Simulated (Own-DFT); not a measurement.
# Energy and forces against displacement in twinned zincblende GaAs, 48 atoms (As24Ga24)

All numbers below are calculated, not measured. They come from Own-DFT, an in-house plane-wave density functional program, since retired, whose code no person has reviewed. Each row is one single-point run on a periodic cell that was not relaxed, without spin or spin-orbit coupling.

Settings of every run: PBE; PseudoDojo norm-conserving scalar-relativistic files; cutoff 42 hartree; 4 x 4 x 2 k mesh centred on Gamma; Fermi-Dirac smearing of 0.1 eV.

Known limits: forces on such cells moved up to 12 meV/angstrom on a denser k mesh; stress not checked against mesh or cutoff.

Cell vectors in Å: (5.653, -5.653, 0.000); (0.000, 5.653, -5.653); (11.307, 11.307, 11.307). In each run every atom was moved at random and independently from its ideal site; u is the rms move along one axis. E is the free energy for each atom above the fitted value at u = 0, and F the rms of the force components.

```
run,u (Å),E (meV/atom),F (eV/Å),largest force (eV/Å),P (GPa)
1,0.0299,15.4,0.421,1.39,3.60
2,0.0306,13.9,0.394,1.44,3.59
3,0.0542,50.9,0.743,2.30,4.11
4,0.0580,58.3,0.842,3.58,4.17
5,0.0593,51.8,0.775,2.68,4.08
6,0.0881,?,?,?,?
7,0.1092,189.4,1.554,6.20,5.91
```

## Worked fit

For small independent moves the energy grows as E = (3/2) K u², with K the mean stiffness felt by one atom. The runs with u up to 0.11 Å give K = 10.8 ± 0.6 eV/Å², with residuals divided by u² + 0.0006 Å², since the noise grows with the moves. The scatter is 3.3 meV/atom at u = 0.05 Å. The forces follow F = G u with G = 13.8 eV/Å²; no force at u = 0 is resolved. G exceeds K because the moves of its neighbours add to the force on an atom, and stiffness differs between atoms. The pressure follows P = 3.42 + 209 u² GPa: at fixed volume, shortened bonds push harder than stretched ones pull.

## Withheld run

Question: what energy and rms force should run 6 give?

The fit gives 126 ± 11 meV/atom and about 1.22 eV/Å. The calculation gave 117.7 meV/atom and 1.167 eV/Å.
